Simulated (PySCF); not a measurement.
A molecule has these computed properties:

| Quantity | Result |
|---|---|
| mean static polarisability (CAM-B3LYP/def2-TZVP, PySCF; gas phase, geometry PBE-D3(BJ)/def2-SVP) | 69.5 bohr³ |
| highest occupied level (PBE/def2-TZVP, PySCF; gas phase, geometry PBE-D3(BJ)/def2-SVP) | -7.99 eV |
| orbital gap (CAM-B3LYP/def2-TZVP, PySCF; gas phase, geometry PBE-D3(BJ)/def2-SVP) | 9.05 eV |
| dipole moment (PBE/def2-TZVP, PySCF; gas phase, geometry PBE-D3(BJ)/def2-SVP) | 1.05 D |
| mean static polarisability (PBE/def2-TZVP, PySCF; gas phase, geometry PBE-D3(BJ)/def2-SVP) | 72.8 bohr³ |
| dipole moment (CAM-B3LYP/def2-TZVP, PySCF; gas phase, geometry PBE-D3(BJ)/def2-SVP) | 1.15 D |
| orbital gap (PBE/def2-TZVP, PySCF; gas phase, geometry PBE-D3(BJ)/def2-SVP) | 4.40 eV |
| highest occupied level (CAM-B3LYP/def2-TZVP, PySCF; gas phase, geometry PBE-D3(BJ)/def2-SVP) | -10.70 eV |

Question: Identify it.
A. C4H5Br (SMILES C=C/C=C/Br)
B. H4FGeNO2 (SMILES [NH2][Ge]([OH])([OH])[F])
C. C2H7ClOSi (SMILES C[C@@H](O)[SiH2]Cl)
D. BrCl2FGe (SMILES [F][Ge]([Cl])([Cl])[Br])

Answer: D, BrCl2FGe (SMILES [F][Ge]([Cl])([Cl])[Br]). The others differ: C4H5Br (SMILES C=C/C=C/Br) has highest occupied level -5.74 eV (PBE/def2-TZVP, PySCF; gas phase, geometry B3LYP-D3(BJ)/def2-SVP) and highest occupied level -7.94 eV (CAM-B3LYP/def2-TZVP, PySCF; gas phase, geometry B3LYP-D3(BJ)/def2-SVP); C2H7ClOSi (SMILES C[C@@H](O)[SiH2]Cl) has highest occupied level -6.15 eV (PBE/def2-TZVP, PySCF) and orbital gap 5.35 eV (PBE/def2-TZVP, PySCF); H4FGeNO2 (SMILES [NH2][Ge]([OH])([OH])[F]) has orbital gap 5.60 eV (PBE/def2-TZVP, PySCF; gas phase, geometry PBE0-D3(BJ)/def2-SVP) and highest occupied level -6.72 eV (PBE/def2-TZVP, PySCF; gas phase, geometry PBE0-D3(BJ)/def2-SVP).
